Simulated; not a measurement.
Here is the system:

CeAs:
```xyz
2
Lattice="0.0000 2.9392 2.9392 2.9392 0.0000 2.9392 2.9392 2.9392 0.0000" Properties=species:S:1:pos:R:3 pbc="T T T"
Ce     0.0000     0.0000     0.0000
As     2.9392     2.9392     2.9392
```
The run is spin-polarised.

This is the PBEsol-relaxed structure.

All from PBEsol in a plane-wave PAW code, unless another level is named. Give the Bader charges.

Ce +1.43, As -1.43 e.

Space group Fm-3m (rock salt). The workflow started from an entry of the Crystallography Open Database (COD). Whether it is the stable phase at ambient conditions was not checked. The PBEsol relaxation kept the symmetry of its start; whether a distortion lowers the energy is not shown. Spin order of the final state: ferromagnetic, chosen from 3 collinear starts compared on coarse meshes (ties went to the first, and starts can fall back to one state), not a proven ground state. The 4f shell is in the valence, and the state reached may lie above the lowest one. No Hubbard U is applied. Scalar-relativistic: spin–orbit coupling is off unless named, which matters more the heavier the elements.

Potentials: the later of the program's two PAW sets.
